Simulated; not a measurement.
input.yaml

```yaml
crystal:
  lattice:
    - [-3.2670187516, 3.2670187516, 2.5868065437]
    - [3.2670187516, -3.2670187516, 2.5868065437]
    - [3.2670187516, 3.2670187516, -2.5868065437]
  atoms:
    - { symbol: Hf, position: [0.1541231295, 0.6541231295, 0.8082462589] }
    - { symbol: Hf, position: [0.6541231295, 0.8458768705, 0.5] }
    - { symbol: Hf, position: [0.8458768705, 0.3458768705, 0.1917537411] }
    - { symbol: Hf, position: [0.3458768705, 0.1541231295, 0.5] }
    - { symbol: Ga, position: [0.75, 0.75, 0.0] }
    - { symbol: Ga, position: [0.25, 0.25, 0.0] }
basis:
  ecutwfc: 500
kpoints:
  mp_grid: { grid: [8, 8, 8] }
hamiltonian:
  xc: r2scan
scf:
  occupations: { method: gaussian, width: 0.1 }
output:
  forces: true
  stress: true
  eigenvalues: true
relax:
  adjacent_minimum: "off"
  f_tol: 0.01
  max_steps: 30
  cell: { stress_tol: 0.1, fix: [volume] }
```

Command:
```bash
dft run input.yaml --threads 1 --pin off --max-ram 2560MiB --backend cpu --events-out ev --progress --plain --runs-dir out
```

Theory: DFT r2SCAN, scalar-relativistic, plane waves, PAW.

Part of what the program printed, abridged (final results; tables in files aren't shown):

```
SCF 4 converged in 3 iterations: F = -70515.417037 eV  dr2 = 5.93e-11
SCF converged after 3 iterations
Free energy (F): -70515.417037 eV
Harris-Foulkes:  -70515.417037 eV  (|F-HF|=1.89e-10)
Internal energy: -70515.393050 eV  (E = F + TS)
E sigma→0 (E₀):  -70515.405044 eV
Entropy (-TS):   -0.023987 eV (-3.998 meV/atom)
Fermi energy:    18.924448 eV
--- Per-component energies (eV) ---
  E_band       = 230.335844
  E_kinetic    = 1937.688182
  E_local      = -22899.966771  (includes V_loc(G=0)·N_el)
  E_nonlocal   = -4149.488272
  E_hartree    = 10863.773915
  E_xc         = -1265.607638
  E_vxc        = -1303.182917  (∫ρ·V_xc dr)
  E_paw        = -31805.614769  (= ΣΔE_a)
  E_vpaw       = 4852.908632  (= ΣTr[D̂ρ^β])
  E_aug_tail   = -0.000091  (compensation charges beyond the density's cutoff)
  E_vtau       = 64.828403  (kinetic-family band-sum trace: ∫τ·v_τ [+ j·A + Jᵃ·Aᵃ] dr)
  E_ewald      = -23196.157554
  E_core_change = -0.020052  (= ΣΔE_core)
  E_smearing   = -0.023987  (= −TS)
--- Forces (eV/Å), atoms counted from 1 ---
  atom   1  Hf    -0.00388051    -0.00388051     0.00000000
  atom   2  Hf     0.00388051    -0.00388051     0.00000000
  atom   3  Hf     0.00388051     0.00388051     0.00000000
  atom   4  Hf    -0.00388051     0.00388051     0.00000000
  atom   5  Ga     0.00000000     0.00000000     0.00000000
  atom   6  Ga     0.00000000     0.00000000     0.00000000
--- Stress (GPa, compression-positive) ---
        8.607642       0.000000       0.000000
        0.000000       8.607642       0.000000
        0.000000       0.000000       8.710980
  P = ⅓ Tr σ = 8.6421 GPa (86.421 kbar)
--- Band table (eV; the first three rows and the last of 59) ---
  k-point 0: bands = ["-44.0697", "-44.0294", "-43.9839", "-43.9839", "-12.4187", "-12.4167", "-12.1845", "-12.1845", "-12.1372", "-12.1372", "-12.0709", "-12.0374", "-12.0227", "-11.7191", "-11.7076", "-11.7076", "4.1814", "4.3722", "4.3722", "4.5709", "4.6018", "4.6131", "4.6351", "4.7033", "4.7033", "4.8008", "7.4847", "7.5067", "7.5116", "7.5128", "7.5203", "7.5208", "7.5208", "7.5392", "7.5406", "7.5406", "7.5412", "7.5435", "7.5435", "7.5481", "7.5537", "7.5554", "7.5554", "7.5578", "7.5614", "7.5617", "7.5617", "7.5630", "7.5665", "7.5675", "7.5800", "7.5800", "7.5858", "7.5858", "9.0284", "14.2795", "15.8093", "16.5833", "16.7450", "16.7450", "17.8037", "17.8037", "17.8292", "18.2979 ...
  k-point 1: bands = ["-44.0678", "-44.0290", "-43.9862", "-43.9839", "-12.4238", "-12.4068", "-12.1855", "-12.1832", "-12.1695", "-12.1376", "-12.0354", "-12.0256", "-12.0166", "-11.7301", "-11.7245", "-11.7079", "4.1817", "4.3706", "4.3762", "4.5714", "4.5992", "4.6139", "4.6338", "4.7032", "4.7039", "4.8022", "7.4870", "7.5079", "7.5114", "7.5124", "7.5191", "7.5204", "7.5230", "7.5353", "7.5387", "7.5392", "7.5435", "7.5445", "7.5454", "7.5478", "7.5538", "7.5540", "7.5543", "7.5593", "7.5610", "7.5613", "7.5627", "7.5629", "7.5672", "7.5677", "7.5785", "7.5800", "7.5841", "7.5862", "9.1590", "14.3456", "15.2839", "16.2645", "16.9790", "17.0561", "17.7096", "17.8134", "17.8465", "18.2275 ...
  k-point 2: bands = ["-44.0630", "-44.0273", "-43.9928", "-43.9839", "-12.4359", "-12.3709", "-12.2428", "-12.1759", "-12.1452", "-12.1386", "-12.0587", "-12.0085", "-11.9410", "-11.7848", "-11.7411", "-11.7090", "4.1823", "4.3667", "4.3861", "4.5723", "4.5925", "4.6157", "4.6307", "4.7031", "4.7054", "4.8056", "7.4925", "7.5069", "7.5108", "7.5163", "7.5182", "7.5185", "7.5260", "7.5292", "7.5384", "7.5392", "7.5446", "7.5460", "7.5465", "7.5491", "7.5517", "7.5528", "7.5534", "7.5565", "7.5594", "7.5617", "7.5656", "7.5661", "7.5667", "7.5682", "7.5748", "7.5792", "7.5801", "7.5870", "9.5195", "14.3990", "14.5200", "15.9404", "16.7905", "17.3556", "17.8097", "17.9056", "18.0329", "18.1057 ...
  k-point 58: bands = ["-44.0333", "-44.0168", "-44.0085", "-44.0085", "-12.4380", "-12.4128", "-12.2493", "-12.1669", "-12.1085", "-12.1085", "-12.0003", "-11.9424", "-11.8481", "-11.8481", "-11.8240", "-11.8240", "4.1855", "4.3913", "4.3913", "4.5587", "4.5815", "4.6185", "4.6240", "4.7067", "4.7067", "4.8189", "7.5049", "7.5123", "7.5132", "7.5132", "7.5152", "7.5236", "7.5236", "7.5383", "7.5432", "7.5432", "7.5438", "7.5438", "7.5452", "7.5479", "7.5497", "7.5497", "7.5553", "7.5553", "7.5558", "7.5565", "7.5608", "7.5666", "7.5666", "7.5676", "7.5676", "7.5731", "7.5744", "7.5769", "11.0687", "14.2509", "14.4460", "14.4460", "15.5379", "16.7080", "17.8165", "17.8165", "18.4151", "18.63 ...
--- Relaxed structure (3 steps of the walk, 2 accepted, 1 SCFs on fresh bases) ---
  F+E_penalty+E_count = -70515.41703714 eV   max|allowed force component| = 3.881e-3 eV/Å   (the final SCF, on the basis selected at the relaxed cell)
  cell:  # Å, volume = 110.4402 Å³
    - [-3.26445871, 3.26445871, 2.59086535]
    - [3.26445871, -3.26445871, 2.59086535]
    - [3.26445871, 3.26445871, -2.59086535]
  atoms:
    - { symbol: Hf, position: [0.15387427, 0.65387427, 0.80774855] }
    - { symbol: Hf, position: [0.65387427, 0.84612572, 0.49999999] }
    - { symbol: Hf, position: [0.84612572, 0.34612572, 0.19225144] }
    - { symbol: Hf, position: [0.34612572, 0.15387427, 0.49999999] }
    - { symbol: Ga, position: [0.75, 0.75, 0.0] }
    - { symbol: Ga, position: [0.25, 0.25, 0.0] }
```

The relaxation met its thresholds.

Time: 3 min on 1 thread of Intel(R) Xeon(R) Platinum 8375C CPU @ 2.90GHz (Ice Lake), with other jobs on the host, peak memory 0.99 GiB.

Spin–orbit coupling is left out, which can shift energies with elements as heavy as these.